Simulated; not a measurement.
Input:

YNbN3:
```cif
data_N3NbY
_chemical_formula_sum 'Y1 Nb1 N3'
_space_group_name_H-M_alt 'P 1'
_space_group_IT_number 1
_cell_length_a 4.01089
_cell_length_b 4.01089
_cell_length_c 4.01089
_cell_angle_alpha 90.000
_cell_angle_beta 90.000
_cell_angle_gamma 90.000
loop_
_space_group_symop_operation_xyz
  'x, y, z'
loop_
_atom_site_label
_atom_site_type_symbol
_atom_site_fract_x
_atom_site_fract_y
_atom_site_fract_z
_atom_site_occupancy
Y1 Y 0.00000 0.00000 0.00000 1
Nb1 Nb 0.50000 0.50000 0.50000 1
N1 N 0.50000 0.50000 0.00000 1
N2 N 0.50000 0.00000 0.50000 1
N3 N 0.00000 0.50000 0.50000 1
```

This is the PBEsol-relaxed structure.

Question: All from DFT-PBEsol with PAW potentials, unless another level is named. Estimate the electronic character.

Answer: metallic (no gap).

Question: Next, the density of states at the Fermi level?

Answer: 0.53 states/eV per atom (mean over ±0.08 eV).

Question: Next, the formation energy from the elements (no fitted shifts)?

Answer: -0.82 eV/atom.

Question: And the gap with spin–orbit coupling?

Answer: none (metallic).

Space group Pm-3m (cubic perovskite). The start of the workflow was typed in or built on a structure type; neither database checked (COD, Materials Project) lists it. Its standing as an ambient phase is unchecked. The cell was relaxed with PBEsol under the symmetry of its start. At this level the phase is dynamically unstable (imaginary phonons). The workflow began spin-polarised and lost its moments. The references are the lowest solids computed at this level, not always the standard phases (solids in place of the gases). Scalar-relativistic: spin–orbit coupling is off unless named, which matters more the heavier the elements.

Potentials: the earlier of the program's two PAW sets. The files were generated under PBE; for other functionals the program regenerates the frozen cores, and for LDA and PBEsol the local potential too.
